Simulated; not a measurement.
BiPbBrO$_{2}$ in space group I4mm (No. 107; Bi on 2a, Pb on 2a, Br on 2a, O on 4b), the unnamed program at the PBE level (PAW), all energies at zero smearing, with the estimated change up to a 700 eV cutoff added, with one set of potentials and settings (totals compare only within such a set). Cell of 5 atoms (1 Bi, 1 Pb, 1 Br, 2 O): -28222.017 eV.

```tsv
element	reference phase	E (eV/atom)
Bi	R-3m, 2 atoms in the cell	-12396.5536
Pb	Fm-3m, 1 atoms in the cell	-11906.4191
Br	Cmce, 4 atoms in the cell	-2783.1821
O	C2/m, 4 atoms in the cell, spin-polarised	-565.0000
```

Formation energy per atom, worked out: (-28222.017 − 1×(-12396.5536) − 1×(-11906.4191) − 1×(-2783.1821) − 2×(-565.0000))/5 = -1.172 eV/atom (-113 kJ per mol of atoms), at 0 K, without zero-point energy or fitted corrections.

The workflow started from a Materials Project entry (that database holds measured and hypothetical structures alike); the Crystallography Open Database copy checked does not list it. Whether it is the stable phase at ambient conditions was not checked. The cell was relaxed with PBE under the symmetry of its start; its stability against distortions is not shown here. A crystal of weakly bound units computed without a dispersion correction: the cell and the soft elastic constants depend strongly on that. The references are the lowest solids computed at this level, not always the standard phases (solids in place of the gases). Spin–orbit coupling is left out wherever it is not named.

Potentials: the later of the program's two PAW sets.
